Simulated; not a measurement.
From a trial cell to the properties of Mg3Pa, relaxed from a TiAl3-type start to space group Fm-3m (read at 0.02 Å)

Method: PBEsol, scalar-relativistic; collinear spin; PAW, 420 eV, 8×8×8 k-mesh, Gaussian smearing of 0.05 eV. The datasets are the program's generated set soft_2.

This is a trial structure made by placing the elements on a prototype's sites, so it needn't be the stable form.

Starting cell:

```yaml
crystal:
  lattice:
    - [-2.25787, 2.25787, 5.02929]
    - [2.25787, -2.25787, 5.02929]
    - [2.25787, 2.25787, -5.02929]
  atoms:
    - { symbol: Pa, position: [0.00000, 0.00000, 0.00000] }
    - { symbol: Mg, position: [0.50000, 0.50000, 0.00000] }
    - { symbol: Mg, position: [0.75000, 0.25000, 0.50000] }
    - { symbol: Mg, position: [0.25000, 0.75000, 0.50000] }
```

Starting moments (μB, in the order of the atoms): 2.0, 0.0, 0.0, 0.0.

The first steps of the search for zero pressure:

| run | level | k-mesh | kind | V (Å³/atom) | P (GPa) | gap on the mesh (eV) | largest moment (μB) |
| --- | --- | --- | --- | --- | --- | --- | --- |
| 1 | PBEsol | 6×6×6 | fixed cell | 25.64 | -1.6 | metal | 1.27 |

In a fixed cell the atoms aren't relaxed, so its pressure can be far from that of the relaxed cell at the same volume.

(1) At which volume does PBEsol reach zero pressure?

Answer:

(1) 23.25 Å³/atom, about 9.3 % under the start.

The steps that followed:

| run | level | k-mesh | kind | V (Å³/atom) | P (GPa) | E − E(final) (meV/atom) | gap on the mesh (eV) | largest moment (μB) |
| --- | --- | --- | --- | --- | --- | --- | --- | --- |
| 2 | PBEsol | 6×6×6 | shape and atoms relaxed, volume fixed | 25.64 | -4.1 | – | metal | 0.81 |
| 3 | PBEsol | 6×6×6 | shape and atoms relaxed, volume fixed | 24.94 | -3.2 | – | metal | 0.74 |
| 4 | PBEsol | 6×6×6 | shape and atoms relaxed, volume fixed | 23.69 | -1.0 | – | metal | 0.67 |
| 5 | PBEsol | 6×6×6 | shape and atoms relaxed, volume fixed | 23.22 | 0.0 | – | metal | 0.62 |
| 6 | PBEsol | 8×8×8 | shape and atoms relaxed, volume fixed | 23.22 | 0.1 | 0.0 | metal | 0.74 |
| 7 | PBEsol | 8×8×8 | shape and atoms relaxed, volume fixed | 23.32 | -0.1 | 0.0 | metal | 0.75 |
| 8 | PBEsol | 8×8×8 | shape and atoms relaxed, volume fixed | 23.25 | 0.0 | 0.0 | metal | 0.74 |

The cell is relaxed to zero pressure at this level.

The final structure (symmetry read at 0.01 Å). It takes space group I4/mmm (No. 139, tetragonal). The conventional cell has a = 5.079 Å, b = 5.079 Å, c = 7.208 Å, α = 90.00°, β = 90.00°, γ = 90.00°. Pa (site symmetry 4/mmm) has 8 Mg at 3.11 Å as nearest neighbours. Around Mg (site symmetry 4/mmm) lie 8 Mg at 3.11 Å. Mg (site symmetry -4m2) has 4 Pa at 3.11 Å and 4 Mg at 3.11 Å as nearest neighbours. (Neighbours are counted to 15 % beyond the shortest distance.)

```tsv
atom	site	symmetry	x	y	z
Pa	2a	4/mmm	0.0000	0.0000	0.0000
Mg	2b	4/mmm	0.5000	0.5000	0.0000
Mg	4d	-4m2	0.0000	0.5000	0.2500
```

- At the final geometry the gap, band path included, is zero (metallic) and the site spin moments are Pa 0.74 μB.
- The equation of state gives B0 = 50 GPa and B0′ = 4.0.
- Against the elements' standard states, run alike and uncorrected, the formation energy is 0.40 eV/atom, so this structure is unstable against them at this level.
- The runs in the table took roughly 7 core-minutes.

For elements this heavy, spin–orbit coupling would shift levels and gaps; it isn't included here. The run wasn't fully tested for a lower electronic state. Site moments are of spin, integrated over atomic spheres. No antiparallel order was tried.
